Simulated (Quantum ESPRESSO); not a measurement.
**Quadrupole interaction in Mg3NF3**

```
Mg3F3N
1.0
    4.20115     0.00000     0.00000
    0.00000     4.20115     0.00000
    0.00000     0.00000     4.20115
Mg N F
3 1 3
Direct
  0.50000   0.00000   0.50000
  0.00000   0.50000   0.50000
  0.50000   0.50000   0.00000
  0.50000   0.50000   0.50000
  0.00000   0.50000   0.00000
  0.50000   0.00000   0.00000
  0.00000   0.00000   0.50000
```
The cell comes from the Materials Project (a computed structure). It is Mg3NF3 in Pm-3m; whether this form has been observed was not checked. Stability against distortions was not tested.

Principal values are ordered |Vxx| ≤ |Vyy| ≤ |Vzz|, η = (Vxx − Vyy)/Vzz, and C_Q = eQVzz/h is given by its size. Cores are frozen. Against all-electron runs on small test molecules, this scheme's |Vzz| missed by −6 to +4 % (−29 % in KF) on F. Mg had no test against all-electron runs.

Quadrupole moments taken as inputs (sizes, barn, from the tables of PySCF and pymatgen): ²⁵Mg 0.199, ¹⁴N 0.0204.

What do the calculations give at each independent site (field gradients by a PBE PAW density (pw.x of a modified build of Quantum ESPRESSO, JTH datasets) with the all-electron reconstruction of Petrilli and co-workers, 25 Ha, k-mesh 5×5×5 through Γ)?


| site | site symmetry | Vzz (10²¹ V/m²) | η_Q | ∣C_Q∣ (MHz) |
|---|---|---|---|---|
| Mg (atoms 1, 2, 3) | 4/mmm | -4.47 | 0.00 | 21.5 (²⁵Mg) |
| N (atom 4) | m-3m | 0 | – | 0 (¹⁴N) |
| F (atoms 5, 6, 7) | 4/mmm | -4.94 | 0.00 | – |
